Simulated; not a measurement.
A run. Input:

Input:
```yaml
crystal:
  lattice:
    - [0.0, 3.5755110942, 3.5888468491]
    - [2.5371385828, 0.0, 3.5888468491]
    - [2.5371385828, 3.5755110942, 0.0]
  atoms:
    - { symbol: Ba, position: [0.5, 0.5, 0.5] }
kpoints:
  mp_grid: { grid: [8, 8, 8] }
  band_path:
    path:
      - [[0.0, 0.0, 0.0], [0.5, 0.0, 0.5], [0.5, 0.2490662359, 0.7490662359]]  # Γ-Y-C_0
      - [[0.5, 0.7509337641, 0.2509337641], [0.5, 0.5, 0.0], [0.9983643656, 0.5, 0.4983643656]]  # A_0-Z-B_0
      - [[0.0016356344, 0.5, 0.5016356344], [0.0, 0.5, 0.5], [0.0016478582, 0.5016478582, 0.5]]  # D_0-T-G_0
      - [[0.9983521418, 0.4983521418, 0.5], [0.5, 0.0, 0.5]]  # H_0-Y
      - [[0.0, 0.5, 0.5], [0.0, 0.0, 0.0], [0.5, 0.5, 0.0]]  # T-Γ-Z
      - [[0.0, 0.0, 0.0], [0.5, 0.5, 0.5]]  # Γ-L
    npoints: 7
hamiltonian:
  xc: r2scan
  pseudopotentials: { kind: paw }
magnetization: { noncollinear: true, spin_orbit: true }
scf:
  n_extra_bands: 12
  convergence: { dr2_threshold: 0.0000000001 }
  occupations: { method: gaussian, width: 0.05 }
output: { eigenvalues: true }
```

Output (shortened):

```
Pseudopotential: Ba, paw_fr, valence charge 10
Functional definition: r2SCAN
non-collinear run that drives no moment, with spin-orbit …
Crystal: 1 atoms, lattice volume = 65.113 Å³
Basis set: ecut = 500 eV, 1601 PW (Γ), exchange–correlation on 160×144×128 points (64 copies of the dense FFT grid, shifted against one another)
Bands: 22, of which v1, the nominal top of the filled ones, is band 10 counted from 1 (9 counted from 0)
Symmetry: 8 space group operations + 8 with time reversal
k-points: 95 of 512
Projection manifold: j_resolved (fully-relativistic pseudo-atomic orbitals)
iter 1 solved again at ethr=2.59e-4 eV; its pass at ethr=3.10e-3 eV (dr2=2.59e-2 eV) is discarded
SCF iter   1: F=—  HF=-5950.972426 eV  |F-HF|=—  |Δ(HF+E_count)|=         —  Δρ=6.99e-3  dr2=2.61e-2  dr2_τ=2.87e-4  dr2_m=0.00e0 (ungated)  ethr=2.59e-4  |M|=0.00e0 ∫|m|=0.00e0 μB  |m|>n=0.0e0 m-floor=0.0e0 τ_xc=0.0e0  β_m=0.30  ⟨swp⟩=2.7  Hψ=8593  notcnv=0
preconditioner: auto → none
SCF iter   2: F=—  HF=-5951.033028 eV  |F-HF|=—  |Δ(HF+E_count)|=   6.06e-2  Δρ=4.93e-3  dr2=1.29e-2  dr2_τ=1.00e-4  dr2_m=0.00e0 (ungated)  ethr=2.59e-4  |M|=0.00e0 ∫|m|=0.00e0 μB  |m|>n=0.0e0 m-floor=0.0e0 τ_xc=0.0e0  β_m=0.62  ⟨swp⟩=3.6  Hψ=2366  notcnv=0
SCF iter   3: F=—  HF=-5951.044159 eV  |F-HF|=—  |Δ(HF+E_count)|=   1.11e-2  Δρ=3.21e-4  dr2=6.73e-5  dr2_τ=3.82e-6  dr2_m=0.00e0 (ungated)  ethr=1.29e-4  |M|=0.00e0 ∫|m|=0.00e0 μB  |m|>n=0.0e0 m-floor=0.0e0 τ_xc=0.0e0  β_m=0.65  ⟨swp⟩=3.9  Hψ=2487  notcnv=0
SCF iter   4: F=—  HF=-5951.044570 eV  |F-HF|=—  |Δ(HF+E_count)|=   4.10e-4  Δρ=1.01e-4  dr2=7.58e-6  dr2_τ=5.02e-8  dr2_m=0.00e0 (ungated)  ethr=6.73e-7  |M|=0.00e0 ∫|m|=0.00e0 μB  |m|>n=0.0e0 m-floor=0.0e0 τ_xc=0.0e0  β_m=0.74  ⟨swp⟩=2.0  Hψ=1645  notcnv=0
SCF iter   5: F=—  HF=-5951.044582 eV  |F-HF|=—  |Δ(HF+E_count)|=   1.22e-5  Δρ=2.25e-5  dr2=3.95e-7  dr2_τ=1.95e-9  dr2_m=0.00e0 (ungated)  ethr=7.58e-8  |M|=0.00e0 ∫|m|=0.00e0 μB  |m|>n=0.0e0 m-floor=0.0e0 τ_xc=0.0e0  β_m=0.87  ⟨swp⟩=2.0  Hψ=1428  notcnv=0
SCF iter   6: F=—  HF=-5951.044601 eV  |F-HF|=—  |Δ(HF+E_count)|=   1.88e-5  Δρ=2.77e-6  dr2=4.05e-9  dr2_τ=3.08e-11  dr2_m=0.00e0 (ungated)  ethr=3.95e-9  |M|=0.00e0 ∫|m|=0.00e0 μB  |m|>n=0.0e0 m-floor=0.0e0 τ_xc=0.0e0  β_m=0.92  ⟨swp⟩=2.0  Hψ=1428  notcnv=0
SCF iter   7: F=—  HF=-5951.044601 eV  |F-HF|=—  |Δ(HF+E_count)|=   1.43e-8  Δρ=7.23e-7  dr2=4.45e-10  dr2_τ=2.02e-12  dr2_m=0.00e0 (ungated)  ethr=4.05e-11  |M|=0.00e0 ∫|m|=0.00e0 μB  |m|>n=0.0e0 m-floor=0.0e0 τ_xc=0.0e0  β_m=0.96  ⟨swp⟩=2.0  Hψ=1507  notcnv=0
SCF iter   8: F=-5951.044601 eV  HF=-5951.044601 eV  |F-HF|=1.55e-11  |Δ(HF+E_count)|=  2.17e-10  Δρ=1.66e-7  dr2=2.39e-11  dr2_τ=1.33e-13  dr2_m=0.00e0 (ungated)  ethr=1.00e-12  |M|=0.00e0 ∫|m|=0.00e0 μB  |m|>n=0.0e0 m-floor=0.0e0 τ_xc=0.0e0  ⟨swp⟩=5.9  Hψ=3900  notcnv=0
SCF 1 converged in 8 iterations: F = -5951.044601 eV  dr2 = 2.39e-11
NSCF: frozen V_eff on 76 k-points
SCF converged after 8 iterations
Magnetization: |M| = 0.0000 μB,  M = (+0.0000, +0.0000, +0.0000) μB
Absolute magnetization: 0.0000 μB (∫|m|)
  site 0: m = (+0.0000, +0.0000, +0.0000) μB, |m| = 0.0000 μB  (R = 1.81 Å)
Free energy (F): -5951.044601 eV
Harris-Foulkes:  -5951.044601 eV  (|F-HF|=1.55e-11)
Internal energy: -5951.042914 eV  (E = F + TS)
E sigma→0 (E₀):  -5951.043757 eV
Entropy (-TS):   -0.001687 eV (-1.687 meV/atom)
Fermi energy:    5.605557 eV
--- Per-component energies (eV) ---
  E_band       = -93.194933
  E_kinetic    = 166.162248
  E_local      = -384.217895  (includes V_loc(G=0)·N_el)
  E_nonlocal   = 55.749815
  E_hartree    = 120.984881
  E_xc         = -154.907137
  E_vxc        = -144.539533  (∫ρ·V_xc dr)
  E_paw        = -5237.954264  (= ΣΔE_a)
  E_vpaw       = -35.511898  (= ΣTr[D̂ρ^β])
  E_aug_tail   = -0.000001  (compensation charges beyond the density's cutoff)
  E_vtau       = 7.192556  (kinetic-family band-sum trace: ∫τ·v_τ [+ j·A + Jᵃ·Aᵃ] dr)
  E_ewald      = -516.930323
  E_core_change = 0.069762  (= ΣΔE_core)
  E_smearing   = -0.001687  (= −TS)
  E_closure    =  0.000000  (closes the sum)
  Σ components = -5951.044601   (vs F -5951.044601, Δ=0.00e0)
  [band-id]    e_kinetic+e_local+e_nonlocal+2·e_hartree+e_vxc+e_vpaw+e_augmentation_tail+e_vtau = -93.194946   (vs E_band -93.194933, Δ=-1.37e-5)
--- Band table (eV; the first three rows and the last of 95) ---
  k-point 0: bands = ["-24.2529", "-24.2529", "-10.2826", "-10.2826", "-8.2176", "-8.2176", "-8.2165", "-8.2165", "2.8178", "2.8178", "7.7273", "7.7273", "7.7445", "7.7445", "7.8287", "7.8287", "9.0725", "9.0725", "9.0875", "9.0875", "11.0945", "11.0945"]
  k-point 1: bands = ["-24.2469", "-24.2469", "-10.3053", "-10.3053", "-8.2715", "-8.2715", "-8.2275", "-8.2275", "3.1070", "3.1070", "7.5094", "7.5094", "7.5497", "7.5497", "8.0515", "8.0515", "8.7511", "8.7511", "9.0314", "9.0314", "11.3539", "11.3539"]
  k-point 2: bands = ["-24.2324", "-24.2324", "-10.3613", "-10.3613", "-8.3959", "-8.3959", "-8.2520", "-8.2520", "3.8487", "3.8487", "6.8997", "6.8997", "7.0481", "7.0481", "8.8296", "8.8296", "8.8490", "8.8490", "9.0642", "9.0642", "11.5963", "11.5963"]
  k-point 94: bands = ["-24.2123", "-24.2123", "-10.4423", "-10.4423", "-8.5546", "-8.5546", "-8.2844", "-8.2844", "4.8177", "4.8177", "6.5463", "6.5463", "6.7400", "6.7400", "9.1332", "9.1332", "9.6835", "9.6835", "10.4983", "10.4983", "11.0546", "11.0546"]
```

Cost: around 80 core-seconds (rough) on shared cores.

Space group Fmmm (nearly bcc (W type)). The cell lies within 0.08 Å of space group Im-3m (bcc (W type)), so the lower symmetry may be a remainder of the relaxation. The cell was relaxed with r²SCAN under the symmetry of its start.

Potentials: the later of the program's two PAW sets.

The program is a plane-wave DFT code.
